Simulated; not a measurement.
## Calculated with an electronic-structure code: GeTe4Pb2, settings compared

Input:

```yaml
crystal:
  lattice:
    - [4.329828, 0.0, 0.0]
    - [-2.164914, 3.749742, 0.0]
    - [-2.164914, 1.249914, 13.218793]
  atoms:
    - { symbol: Te, position: [0.289, 0.711, 0.867] }
    - { symbol: Te, position: [0.711, 0.289, 0.133] }
    - { symbol: Pb, position: [0.425, 0.575, 0.275] }
    - { symbol: Pb, position: [0.575, 0.425, 0.725] }
    - { symbol: Ge, position: [0.0, 0.0, 0.0] }
    - { symbol: Te, position: [0.136, 0.864, 0.408] }
    - { symbol: Te, position: [0.864, 0.136, 0.592] }
  symmetry: { tolerance: 0.0003 }
kpoints:
  mp_grid: { grid: [5, 5, 5], shift: [0, 0, 0] }
magnetization:
  spin_polarized: false
scf:
  occupations: { method: gaussian, width: 0.0574 }
hamiltonian:
  pseudopotentials: { kind: paw }
  xc: pbe
basis:
  ecutwfc: 420
output:
  forces: true
  stress: true
  eigenvalues: true
relax:
  max_steps: 40
  cell: {}
```

Run with:

```bash
dft run input.yaml --threads 1 --pin off --max-ram 2560MiB --backend cpu --events-out ev --progress --plain --runs-dir out
```

Origin of the cell: a known structure type with other elements, at an estimated volume, so it need not be a known compound.

Output of this run (shortened):

```
Pseudopotentials: kind: paw
Pseudopotential: Te, paw, valence charge 16, recommended cutoff 420 eV (normal), Te.paw
Pseudopotential: Pb, paw, valence charge 14, recommended cutoff 420 eV (normal), Pb.paw
Pseudopotential: Ge, paw, valence charge 14, recommended cutoff 420 eV (normal), Ge.paw
Functional definition: PBE
  exchange = pbe_x(kappa = kappa, mu = beta*pi^2/3)
  correlation = pbe_c(beta = beta)
Crystal: 7 atoms, lattice volume = 214.617 Å³
Basis set: ecut = 420 eV, 4215 PW (Γ), exchange–correlation on 60×60×180 points (8 copies of the dense FFT grid, shifted against one another)
Bands: 64, of which v1, the nominal top of the filled ones, is band 53 counted from 1 (52 counted from 0)
Symmetry: 12 space group operations
Space group: R-3m (ITA 166), of the structure as read, at distance tolerance 1.8e-3 Å
[… 7 lines left out …]
Initial density: superposition of atomic densities (neutral atoms: chi_scale 0, normalization atom), corrected by the library's trained network
Functional: x = pbe(κ = 0.804, μ = 0.219515), c = pbe(β = 0.066725)
SCF iter   1: F=—  HF=-56028.321065 eV  Δρ=2.08e-3  dr2=2.46e-2  defer=7
SCF iter   2: F=—  HF=-56028.313624 eV  Δρ=1.23e-3  dr2=8.09e-3  defer=100
SCF iter   3: F=—  HF=-56028.311725 eV  Δρ=4.39e-4  dr2=6.32e-4  defer=100
SCF iter   4: F=—  HF=-56028.311548 eV  Δρ=6.81e-5  dr2=1.06e-5  defer=100
SCF iter   5: F=—  HF=-56028.311392 eV  Δρ=2.48e-5  dr2=1.19e-6  defer=100
SCF iter   6: F=—  HF=-56028.311392 eV  Δρ=6.63e-6  dr2=1.88e-7  defer=100
SCF iter   7: F=-56028.311392 eV  HF=-56028.311392 eV  Δρ=1.97e-6  dr2=1.68e-8
relax step   1: F+E_penalty+E_count = -56028.311392 eV  Δ(F+E_penalty+E_count) = +0.000e0 eV  max|allowed force component| = 1.212e0 eV/Å  Δτ_max = 0.0000 Å  P = +2.732 GPa  Ω = 214.617 Å³  ( […]
relax step   2: F+E_penalty+E_count = -56028.668843 eV  Δ(F+E_penalty+E_count) = -3.575e-1 eV  max|allowed force component| = 1.215e-1 eV/Å  Δτ_max = 0.1950 Å  P = -0.005 GPa  Ω = 225.986 Å³ […]
relax step   3: F+E_penalty+E_count = -56028.672212 eV  Δ(F+E_penalty+E_count) = -3.369e-3 eV  max|allowed force component| = 1.923e-2 eV/Å  Δτ_max = 0.0211 Å  P = -0.003 GPa  Ω = 226.462 Å³ […]
relax step   4: F+E_penalty+E_count = -56028.672289 eV  Δ(F+E_penalty+E_count) = -7.701e-5 eV  max|allowed force component| = 3.754e-3 eV/Å  Δτ_max = 0.0042 Å  P = +0.001 GPa  Ω = 226.539 Å³ […]
relax step   5: F+E_penalty+E_count = -56028.673978 eV  Δ(F+E_penalty+E_count) = -1.689e-3 eV  max|allowed force component| = 3.840e-3 eV/Å  Δτ_max = 0.0000 Å  P = -0.001 GPa  Ω = 226.539 Å³  stress off target by 9.07e-3 GPa […]
SCF 5 converged in 7 iterations: F = -56028.673978 eV  dr2 = 5.31e-12
basis re-selected at this cell: Δ(F+E_penalty+E_count) = -1.689e-3 eV, ΔP = -0.002 GPa vs the last step (what re-selecting the basis moved, of the pressure what is left beyond the Pulay corre […]
SCF converged after 7 iterations
Free energy (F): -56028.673978 eV
Harris-Foulkes:  -56028.673978 eV  (|F-HF|=1.46e-11)
Internal energy: -56028.668030 eV  (E = F + TS)
E sigma→0 (E₀):  -56028.671004 eV
Entropy (-TS):   -0.005948 eV (-0.850 meV/atom)
Fermi energy:    8.406426 eV
--- Per-component energies (eV) ---
  E_band       = -1319.308373
  E_kinetic    = 1405.070402
  E_local      = -9877.174296  (includes V_loc(G=0)·N_el)
  E_nonlocal   = -126.792830
  E_hartree    = 5258.156850
  E_xc         = -1011.746543
  E_vxc        = -742.491329  (∫ρ·V_xc dr)
  E_paw        = -41476.128351  (= ΣΔE_a)
  E_vpaw       = -2494.233711  (= ΣTr[D̂ρ^β])
  E_aug_tail   = -0.000342  (compensation charges beyond the density's cutoff)
  E_ewald      = -10200.052921
  E_smearing   = -0.005948  (= −TS)
  Σ components = -56028.673978   (vs F -56028.673978, Δ=0.00e0)
--- Forces (eV/Å), atoms counted from 1 ---
  atom   1  Te     0.000000     0.000000     0.001296
  atom   2  Te     0.000000    -0.000000    -0.001296
  atom   3  Pb    -0.000000     0.000000     0.003840
  atom   4  Pb    -0.000000    -0.000000    -0.003840
  atom   5  Ge     0.000000     0.000000     0.000000
  atom   6  Te     0.000000    -0.000000    -0.003309
  atom   7  Te     0.000000     0.000000     0.003309
  max |Σ_I F_I| component: 3.64e-17 eV/Å
--- Stress (GPa, compression-positive) ---
       -0.005525       0.000000      -0.000000
        0.000000      -0.005525       0.000000
        0.000000       0.000000       0.009066
  P = ⅓ Tr σ = -0.0007 GPa (-0.007 kbar)
--- Relaxed structure (4 steps of the walk, 4 accepted, 1 SCFs on fresh bases) ---
  F+E_penalty+E_count = -56028.673978 eV   max|allowed force component| = 3.840e-3 eV/Å   (the final SCF, on the basis selected at the relaxed cell)
  cell:  # Å, volume = 226.5385 Å³
    - [4.429666, 0.0, 0.0]
    - [-2.214833, 3.836204, 4.488e-17]
    - [-2.214833, 1.278735, 13.331205]
  atoms:
    - { symbol: Te, position: [0.293911, 0.706089, 0.881733] }
    - { symbol: Te, position: [0.706089, 0.293911, 0.118267] }
    - { symbol: Pb, position: [0.426868, 0.573132, 0.280604] }
    - { symbol: Pb, position: [0.573132, 0.426868, 0.719396] }
    - { symbol: Ge, position: [0.0, 0.0, 1.874e-19] }
    - { symbol: Te, position: [0.136857, 0.863143, 0.410572] }
    - { symbol: Te, position: [0.863143, 0.136857, 0.589428] }
```

The same input was run again with these changes:

1. `basis.xc_grid` default → 4
2. `kpoints.mp_grid.grid` [5, 5, 5] → [2, 2, 2]
3. `kpoints.mp_grid.grid` [5, 5, 5] → [3, 3, 3]
4. `scf.occupations` { method: gaussian, width: 0.0574 } → { method: fixed }; `scf.max_iter` default → 80

| run | end | SCF iterations | volume (Å³/atom) | max force component (eV/Å) | moment (μB) | ΔE(σ→0) (meV/atom) |
| --- | --- | --- | --- | --- | --- | --- |
| base | converged | 30 | 32.36 | 0.004 | – | 0 |
| 1 | converged | 31 | 32.36 | 0.004 | – | 0.00 |
| 2 | converged | 63 | 31.77 | 0.008 | – | -26.05 |
| 3 | converged | 39 | 32.42 | 0.006 | – | -7.32 |
| 4 | converged | 54 | 32.42 | 0.001 | – | 8.02 |

Energies are compared only where functional, datasets, charge and starting cell are the same.

Not properties of the system: run 2 (too coarse or loose: `kpoints.mp_grid.grid` = [2, 2, 2]), run 3 (too coarse or loose: `kpoints.mp_grid.grid` = [3, 3, 3]), run 4 (fixed occupations whatever the gap).

Caveats of the base run: no spin-orbit coupling, though heavy elements are present; the k mesh is coarse if the cell is a metal; the relaxation held the start's symmetry, so the end may be a saddle point.

Time of the base run: 91 s on 1 thread of Arm Neoverse V1 (shared host), peak memory 0.6 GiB, from the program's own first density.
